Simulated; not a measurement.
La2O3:
Space group P-3m1 (No. 164); a = 3.9191 Å, b = 3.9191 Å, c = 6.1382 Å, α = 90.00°, β = 90.00°, γ = 120.00°

```
atom  site  symmetry       x       y       z
----  ----  --------  ------  ------  ------
La      2d       3m.  0.3333  0.6667  0.2474
O       1a      -3m.  0.0000  0.0000  0.0000
O       2d       3m.  0.6667  0.3333  0.3546
```

Relaxed at zero pressure with the unnamed program at the HSE06 level (PAW).

### Question
The volume is lowered by 3 % and shape and atoms relax at that volume. What pressure results, and how do the axes share the change?

### Answer
3.8 GPa; a -0.6 %, b -0.6 %, c -1.9 %; the energy rises by 6 meV/atom.

### Question
The gap sampled on the k-mesh is 5.28 eV before. And after?

### Answer
5.29 eV.

### Question
Give the new structure.

### Answer

Space group P-3m1 (No. 164); a = 3.8971 Å, b = 3.8971 Å, c = 6.0215 Å, α = 90.00°, β = 90.00°, γ = 120.00°

| atom | site | symmetry | x | y | z |
|---|---|---|---|---|---|
| La | 2d | 3m. | 0.3333 | 0.6667 | 0.2451 |
| O | 1a | -3m. | 0.0000 | 0.0000 | 0.0000 |
| O | 2d | 3m. | 0.6667 | 0.3333 | 0.3533 |

The phase is kept; no other phase was compared at this pressure.

The HSE06 relaxation kept the symmetry of its start. Spin–orbit coupling is left out wherever it is not named.

Potentials: the later of the program's two PAW sets.
